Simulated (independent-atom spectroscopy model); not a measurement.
**X-ray reflectivity of AlN / TaN / SiC**

Simulated: specular X-ray reflectivity by Parratt recursion with Névot-Croce roughness and Henke factors; no beam divergence or background; θ is the grazing angle of incidence, not 2θ. Photon energy 10000 eV; layers from the top.

| layer | density (g/cm³) | thickness (nm) | roughness of its top (nm) |
| --- | --- | --- | --- |
| AlN | 3.08 | 54 | 0.17 |
| TaN | 12.39 | 10.2 | 0.31 |
| SiC | 3.21 | substrate | 0.44 |

(θ (°), log₁₀ R): (0.060, 0.00), (0.070, 0.00), (0.080, 0.00), (0.090, 0.00), (0.100, 0.00), (0.110, 0.00), (0.120, -0.01), (0.130, -0.01), (0.140, -0.01), (0.150, -0.01), (0.160, -0.01), (0.170, -0.01), (0.180, -0.01), (0.190, -0.02), (0.200, -0.03), (0.210, -0.37), (0.220, -0.10), (0.230, -0.19), (0.240, -0.36), (0.250, -0.15), (0.260, -0.18), (0.270, -0.37), (0.280, -0.33), (0.290, -0.23), (0.300, -0.26), (0.310, -0.42), (0.320, -0.51), (0.330, -0.40), (0.340, -0.39), (0.350, -0.49), (0.360, -0.71), (0.370, -0.77), (0.380, -0.69), (0.390, -0.70), (0.400, -0.88), (0.410, -1.22), (0.420, -1.38), (0.430, -1.27), (0.440, -1.28), (0.450, -1.50), (0.460, -2.02), (0.470, -3.07), (0.480, -2.78), (0.490, -2.39), (0.500, -2.16), (0.510, -2.00), (0.520, -1.99), (0.530, -2.21), (0.540, -2.57), (0.550, -2.24), (0.560, -1.86), (0.570, -1.72), (0.580, -1.79), (0.590, -2.03), (0.600, -2.22), (0.610, -2.02), (0.620, -1.83), (0.630, -1.80), (0.640, -1.96), (0.650, -2.28)

The reflectivity stays below one half from 0.31° on. Away from its ends the grid shows 9 minima deeper than 0.02 in log₁₀ R, and log₁₀ R is -2.3 at 0.65°.
